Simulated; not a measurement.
K₃Sb:
```cif
data_K12Sb4
_chemical_formula_sum 'K12 Sb4'
_space_group_name_H-M_alt 'Fm-3m'
_space_group_IT_number 225
_space_group_name_Hall '-F 4 2 3'
_cell_length_a 8.55601
_cell_length_b 8.55601
_cell_length_c 8.55601
_cell_angle_alpha 90.000
_cell_angle_beta 90.000
_cell_angle_gamma 90.000
loop_
_atom_site_label
_atom_site_type_symbol
_atom_site_symmetry_multiplicity
_atom_site_Wyckoff_symbol
_atom_site_fract_x
_atom_site_fract_y
_atom_site_fract_z
_atom_site_occupancy
K1 K 4 b 0.50000 0.50000 0.50000 1
K2 K 8 c 0.25000 0.25000 0.25000 1
Sb1 Sb 4 a 0.00000 0.00000 0.00000 1
```
(The calculation used a cell of 4 atoms; values per cell refer to that cell.)

Relaxed with PBE.

Problem. Which orbitals make up the states near the band edges in PBE (plane waves, PAW)?

Solution. Top 1 eV of the valence band: Sb 5p 79 %, K 4s 16 %. Bottom 1 eV of the conduction band: K 4s 59 %, Sb 5p 19 %, Sb 5s 14 %, outside the projected shells 7 %. Projections are on Löwdin-orthogonalised atomic valence shells; empty p or d shells of many metals are not among them.

Problem. Tabulate the density of states.

Solution. States/eV per cell of 4 atoms, in 0.25 eV bins, energy from the valence-band maximum.

```csv
E (eV),total,Sb 5p,K 4s,Sb 5s
-7.85,0.00,0.00,0.00,0.00
-7.60,0.00,0.00,0.00,0.00
-7.35,0.00,0.00,0.00,0.00
-7.10,8.00,0.00,0.89,7.01
-6.85,0.00,0.00,0.00,0.00
-6.60,0.00,0.00,0.00,0.00
-6.35,0.00,0.00,0.00,0.00
-6.10,0.00,0.00,0.00,0.00
-5.85,0.00,0.00,0.00,0.00
-5.60,0.00,0.00,0.00,0.00
-5.35,0.00,0.00,0.00,0.00
-5.10,0.00,0.00,0.00,0.00
-4.85,0.00,0.00,0.00,0.00
-4.60,0.00,0.00,0.00,0.00
-4.35,0.00,0.00,0.00,0.00
-4.10,0.00,0.00,0.00,0.00
-3.85,0.00,0.00,0.00,0.00
-3.60,0.00,0.00,0.00,0.00
-3.35,0.00,0.00,0.00,0.00
-3.10,0.00,0.00,0.00,0.00
-2.85,0.00,0.00,0.00,0.00
-2.60,0.00,0.00,0.00,0.00
-2.35,0.00,0.00,0.00,0.00
-2.10,0.00,0.00,0.00,0.00
-1.85,0.00,0.00,0.00,0.00
-1.60,0.00,0.00,0.00,0.00
-1.35,0.00,0.00,0.00,0.00
-1.10,3.82,2.14,1.48,0.06
-0.85,3.79,2.25,1.33,0.08
-0.60,1.60,1.12,0.41,0.02
-0.35,3.54,2.80,0.58,0.01
-0.10,11.25,10.17,0.40,0.00
0.15,0.00,0.00,0.00,0.00
0.40,0.00,0.00,0.00,0.00
0.65,0.00,0.00,0.00,0.00
0.90,0.02,0.00,0.01,0.00
1.15,0.07,0.02,0.03,0.01
1.40,0.13,0.04,0.06,0.02
1.65,0.62,0.08,0.42,0.04
1.90,1.78,0.26,1.19,0.08
2.15,2.71,0.41,1.73,0.11
2.40,3.12,0.37,1.96,0.13
2.65,0.98,0.08,0.54,0.01
2.90,4.19,0.35,2.06,0.10
3.15,4.16,0.22,1.32,0.07
3.40,4.67,0.22,1.06,0.04
3.65,5.47,0.39,0.87,0.04
3.90,6.05,0.21,0.49,0.03
4.15,7.62,0.15,0.43,0.02
4.40,6.52,0.29,0.59,0.01
4.65,4.85,0.19,0.42,0.00
```

The first step of the workflow began from a Materials Project structure, measured or hypothetical; the Crystallography Open Database files this formula in space group No. 225, but the cells were not matched. Its standing as an ambient phase is unchecked. The cell was relaxed with PBE under the symmetry of its start; whether a distortion lowers the energy is not shown. Scalar-relativistic: spin–orbit coupling is off unless named, which matters more the heavier the elements.

Potentials: the later of the program's two PAW sets.
